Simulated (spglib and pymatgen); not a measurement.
Film: Sr(CuAs)2, I4/mmm (No. 139), a = b = 4.1855 Å, c = 10.8219 Å, α = β = γ = 90.00°.

Substrate: TiO2, P4₂/mnm (No. 136), a = b = 4.5998 Å, c = 2.9592 Å, α = β = γ = 90.00°; face (100).

### Question
How well do low-index faces of Sr(CuAs)2 match TiO2 (100)? Give a small common cell within about 3 % in length and 1 % in angle.

### Answer
This is not unique; one that fits is lattice matching after Zur and McGill, cells up to 250 Å², about 3 % in length and 1 % in angle, strain as put on the film; geometry alone, chemistry at the interface ignored.

| film face | film meshes | substrate meshes | area (Å²) | side 1 (Å) | side 2 (Å) | angle (°) | strain 1 (%) | strain 2 (%) |
|---|---|---|---|---|---|---|---|---|
| (001) | 8 | 10 | 136.1 | 5.92 | 23.00 | 90.0 | -0.0 | -2.9 |
| (100) | none | – | – | – | – | – | – | – |
| (110) | 5 | 12 | 163.3 | 5.92 | 27.76 | 83.9 | -0.0 | +2.0 |
| (101) | 9 | 16 | 217.8 | 11.84 | 19.33 | 72.2 | +2.0 | -1.9 |

TiO2: Coordinates from mp-2657 of the Materials Project (computed, not measured).

Structure: Materials Project mp-4861, relaxed with DFT. (spglib and pymatgen; tolerance 0.01 Å.)
